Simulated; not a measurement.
Sr2TaNO3 in space group Immm (No. 71; Pearson symbol oI14), PBEsol (plane waves, PAW), all energies at zero smearing, with the estimated change up to a 700 eV cutoff added, with one set of potentials and settings (totals compare only within such a set). Cell of 7 atoms (2 Sr, 1 Ta, 1 N, 3 O): -18862.311 eV.

```json
[
 {"element": "Sr", "reference phase": "Fm-3m, 1 atoms in the cell", "E (eV/atom)": "-3492.2134"},
 {"element": "Ta", "reference phase": "Im-3m, 1 atoms in the cell", "E (eV/atom)": "-9806.5011"},
 {"element": "N", "reference phase": "P2_13, 8 atoms in the cell", "E (eV/atom)": "-378.4882"},
 {"element": "O", "reference phase": "C2/m, 4 atoms in the cell, spin-polarised", "E (eV/atom)": "-558.3554"}
]
```

Formation energy per atom, worked out: (-18862.311 − 2×(-3492.2134) − 1×(-9806.5011) − 1×(-378.4882) − 3×(-558.3554))/7 = -2.547 eV/atom (-246 kJ per mol of atoms), at 0 K, without zero-point energy or fitted corrections.

The first step of the workflow began from a Materials Project structure, measured or hypothetical; the Crystallography Open Database copy checked does not list it. With N and O taken as one species the cell has the higher symmetry I4/mmm, so it may be an ordered model of a mixed-site phase. Its standing as an ambient phase is unchecked. The PBEsol relaxation kept the symmetry of its start. At this level the phase is dynamically unstable (imaginary phonons). The run is not spin-polarised. The references are the lowest solids computed at this level, not always the standard phases (solids in place of the gases). Scalar-relativistic: spin–orbit coupling is off unless named, which matters more the heavier the elements.

Potentials: the later of the program's two PAW sets.
